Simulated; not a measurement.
CoCl$_{2}$ (R-3m), relaxed with r²SCAN+D4 (plane waves, PAW): a = b = 3.535 Å, c = 17.352 Å, α = β = 90.00°, γ = 120.00°.

```
Quantity                                           Result
--------------------------------  -----------------------
gap (eV)                                             1.53
ΔH_f (eV/atom)                                      -0.94
spin order, net moment (μB/atom)  ferromagnetic; net 1.00
```

Q: The same phase is relaxed and computed with PBEsol in the same code. What are the cell and these values now?

A: a = 3.4286 Å, b = 3.4286 Å, c = 18.5606 Å, α = 90.00°, β = 90.00°, γ = 120.00°.

- gap (eV): none
- ΔH_f (eV/atom): -0.52
- spin order, net moment (μB/atom): ferromagnetic; net 1.00

Spin orders computed, not proven ground states: CoCl2, R-3m (Co on 3a, Cl on 6c) with r²SCAN+D4 ferromagnetic; CoCl2, R-3m (Co on 3a, Cl on 6c) with PBEsol ferromagnetic. Standing as an ambient phase not checked: CoCl2, R-3m (Co on 3a, Cl on 6c). Weakly bound layers, chains or molecules computed without a dispersion correction, so cells and soft constants are ill determined: CoCl2, R-3m (Co on 3a, Cl on 6c) with PBEsol. All cells were relaxed under the symmetry of their starts (and spin orders); stability against distortions was not tested throughout.

Potentials: the earlier of the program's two PAW sets. The files were generated under PBE; for other functionals the program regenerates the frozen cores, and for LDA and PBEsol the local potential too.

The program is a plane-wave DFT code.

Formation energies count from the lowest solids of the elements computed at the same level, not from gases.
